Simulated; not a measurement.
# IrRu under strong compression

```
CELL_PARAMETERS angstrom
2.72491 0.00000 0.00000
-1.36246 2.35984 0.00000
0.00000 0.00000 4.33070
ATOMIC_POSITIONS crystal
Ru 0.66667 0.33333 0.00000
Ir 0.00000 0.00000 0.50000
```

The base volume is that of a database entry, so it needn't be at zero pressure; the structure needn't be the stable phase, at rest or compressed.

Its volume is scaled at fixed shape and fractional positions.

Computed with an electronic-structure code; functional PBE, scalar-relativistic. Settings: a Γ-centred 15×15×8 k mesh, Fermi–Dirac smearing of 0.05 eV, no spin polarisation. Methods: LAPW: all electrons, basis error target 1 meV/atom; PAW: frozen-core files, cutoff 420 eV; norm-conserving: pseudopotentials, cutoff 1143 eV.

Energies are extrapolated to zero smearing and count from the unscaled cell; pressure is positive in compression; gaps take the mesh and a band path. No temperature or zero-point motion is included.

Spin–orbit coupling is left out, which matters for the heavy atoms.

```json
{"V/V0": "1.00", "V (Å³/atom)": "13.92", "P LAPW (GPa)": "5.22", "ΔE LAPW (eV/atom)": "0.000", "P PAW − LAPW (GPa)": "0.07", "ΔE PAW − LAPW (meV/atom)": "0.0"}
{"V/V0": "0.90", "V (Å³/atom)": "12.53", "P LAPW (GPa)": "53.8", "ΔE LAPW (eV/atom)": "0.235", "P PAW − LAPW (GPa)": "0.14", "ΔE PAW − LAPW (meV/atom)": "0.9"}
{"V/V0": "0.55", "V (Å³/atom)": "7.66", "P LAPW (GPa)": "853.0", "ΔE LAPW (eV/atom)": "?", "P PAW − LAPW (GPa)": "1.41", "ΔE PAW − LAPW (meV/atom)": "16.2"}
{"V/V0": "0.50", "V (Å³/atom)": "6.96", "P LAPW (GPa)": "1212", "ΔE LAPW (eV/atom)": "14.253", "P PAW − LAPW (GPa)": "2.37", "ΔE PAW − LAPW (meV/atom)": "24.2"}
```

**Question.** What belongs in the row "0.55", column "ΔE LAPW (eV/atom)"?

**Answer.** 9.817.

**Question.** From the table, what is the rise of the enthalpy H = E + pV up to the last row, and how stiff is the crystal between the last two rows?

**Answer.** ΔH = 14.253 eV + (1212 GPa × 6.96 Å³ − 5.22 GPa × 13.92 Å³) × 0.006242 eV/(GPa·Å³) = 66.45 eV/atom, of which pV makes 79 %. The mean bulk modulus there is −ΔP/Δln V = 3760 GPa.

**Question.** At the smallest volume, how far does norm-conserving lie from LAPW in pressure?

**Answer.** norm-conserving: +3.54 GPa, on a LAPW pressure of 1212 GPa.

**Question.** How do the Löwdin populations by LAPW change from the unscaled cell to the last row?

**Answer.** Ru 4s 1.97 → 1.89, Ru 5s 0.85 → 0.63, Ru 4d 7.20 → 7.65, Ir 5s 1.98 → 1.90, Ir 6s 0.94 → 0.75, Ir 5d 7.79 → 8.01 electrons an atom. These are projections on the shells that the free atoms fill; 0.29 e a cell lies outside them at the start and 0.23 e at the end.

Time and hardware: 9 timed runs behind this (inputs of 2 atoms) took 3.1 to 40 s of wall time each (median 4.8 s), on one thread of AMD EPYC 9R45 (Zen 5). Launch command: `dft run input.yaml --threads 1 --pin off --max-ram 2048MiB --backend cpu --events-out ev --progress --plain --runs-dir out`. The hosts were shared, and the program was a development build.
